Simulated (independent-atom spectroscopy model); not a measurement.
## K₂SbF₅: neutron scattering length density

Material: K₂SbF₅, density 3.536 g/cm³ (from a cell in the Crystallography Open Database). Calculated from tabulated bound coherent scattering lengths (real part) and cross sections, with absorption scaled as 1/v; nuclear scattering only.

Wavelength 0.5 Å.

* Scattering length density: 2.97 × 10⁻⁶ Å⁻²
* Critical q: 0.0122 Å⁻¹
* Absorption coefficient: 0.0184 cm⁻¹
* Incoherent coefficient: 0.00393 cm⁻¹
* N × coherent cross section (no crystal structure): 0.198 cm⁻¹
* 1/e length, absorption and incoherent: 448 mm
* X-ray scattering length density at Cu Kα (rₑNΣf₁, Henke): 27.5 × 10⁻⁶ Å⁻²
